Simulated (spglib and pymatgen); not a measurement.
# LuN structure problem

An unreduced description of a crystal follows.

```xyz
2
Lattice="2.3620 2.3620 0.0000 -2.3620 0.0000 2.3620 2.3620 2.3620 4.7240" Properties=species:S:1:pos:R:3 pbc="T T T"
Lu     1.7380     2.7938     5.7477
N      1.7380     2.7938     3.3857
```

What is the symmetry of this crystal? Give space group, standard cell and sites.

Cubic, point group m-3m, Pearson symbol cF8, rock salt structure; the primitive cell holds 2 atoms. Sites, in one of the equivalent choices of origin:

Space group Fm-3m (No. 225); a = b = c = 4.7240 Å, α = β = γ = 90.00°

```csv
atom,site,symmetry,x,y,z
Lu,4a,m-3m,0.0000,0.0000,0.0000
N,4b,m-3m,0.5000,0.5000,0.5000
```

The structure is the DFT-relaxed one (GGA, GGA+U or r2SCAN) of Materials Project entry mp-1102. Worked out with spglib and pymatgen to 0.01 Å.
